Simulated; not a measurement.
**GaGeO: competing structures**

Level of theory: DFT PBE, scalar-relativistic, plane waves, PAW. All cells share a 420 eV cutoff and Γ-centred k meshes spaced at most about 0.3 Å⁻¹ (about 0.25 or finer for metals, 2π included). No spin polarisation.

Energies over the elements count from the elements' standard structures at the same level (O₂ as a molecule), with no fitted energy shifts.

All energies are static (0 K, no zero-point motion). The comparison covers the computed candidates alone. No dispersion correction is applied, so the spacing and binding between layers, chains or molecules are poorly described (P4/nmm), and this can change margins and order among such cells. In P4/mmm at 15.1 Å³/atom, P4/mmm at 16.3 Å³/atom, P4/mmm at 16.9 Å³/atom, P-6m2 an odd number of electrons in the primitive cell allows no gap without spin; a larger cell or a magnetic state could open one.

Invented guesses were relaxed alike, and ends that match in structure were merged. ΔE counts from the first row. Coordination counts O atoms around Ga and Ge (those within 1.25 times the shortest such distance or 1.15 times the sum of covalent radii; the shortest distance is added where it is long for a bond). The ends were matched against large subsets of the Crystallography Open Database and the Materials Project, so a missing match doesn't prove that a structure is unreported.

```csv
#,reached from,type and space group,atoms,Å³/atom,coordination,ΔE (meV/atom),gap on mesh (eV),in databases
1,random cell,P4/mmm (No. 123),3,15.1,"Ga 4, Ge 8 from 3.4 Å",0,0.00,no match
2,LaGeRu type (P4/nmm),P4/nmm (No. 129),6,17.0,"Ga 4 from 2.9 Å, Ge 1",117,0.00,no match
3,"TbCoC type (Pmmm), changed on relaxing",P4/mmm (No. 123),3,16.3,"Ga 8 from 3.4 Å, Ge 4",146,0.00,no match
4,random cell,P4/mmm (No. 123),3,16.9,"Ga 2 from 2.5 Å, Ge 4 from 2.3 Å",186,0.00,no match
5,BaAlGe type (P-6m2),P-6m2 (No. 187),3,15.6,"Ga 6 from 2.9 Å, Ge 6 from 2.9 Å",820,0.00,no match
```

The lowest: Space group P4/mmm (No. 123), tetragonal, a = 2.888 Å, c = 5.444 Å. Ga has 4 O at 2.04 Å and 2 Ge at 2.72 Å; Ge is surrounded by 2 Ga at 2.72 Å and 4 Ge at 2.89 Å; around O lie 4 Ga at 2.04 Å. Its energy over the elements is −0.46 eV/atom. It lies below the elements, which doesn't yet make it stable against other compounds or structures. An observed structure of this formula, if there is one, may be missing.

```
Ga Ge O
1.0
     2.88763    0.00000    0.00000
     0.00000    2.88763    0.00000
     0.00000    0.00000    5.44428
Ga Ge O
1 1 1
Direct
  0.50000 0.50000 0.00000
  0.50000 0.50000 0.50000
  0.00000 0.00000 0.00000
```

The second: Space group P4/nmm (No. 129), tetragonal, a = 4.620 Å, c = 4.788 Å. Ga has 4 Ge at 2.68 Å, 4 O at 2.86 Å and 4 Ga at 3.27 Å; around Ge lie 1 O at 1.74 Å and 4 Ga at 2.68 Å; O has 1 Ge at 1.74 Å and 4 Ga at 2.86 Å. The shortest distance is 2.04 Å (Ga–O) in the first and 1.74 Å (Ge–O) in the second. Cells relaxed within their symmetry can be saddle points.

```yaml
crystal:
  lattice:
    - [4.62012, 0.00000, 0.00000]
    - [0.00000, 4.62012, 0.00000]
    - [0.00000, 0.00000, 4.78837]
  atoms:
    - { symbol: Ga, position: [0.00000, 0.00000, 0.00000] }
    - { symbol: Ga, position: [0.50000, 0.50000, 0.00000] }
    - { symbol: Ge, position: [0.00000, 0.50000, 0.71566] }
    - { symbol: Ge, position: [0.50000, 0.00000, 0.28434] }
    - { symbol: O, position: [0.00000, 0.50000, 0.35243] }
    - { symbol: O, position: [0.50000, 0.00000, 0.64757] }
```

Some structure types and database cells were kept out of the candidates from the start, so a known form may be missing.
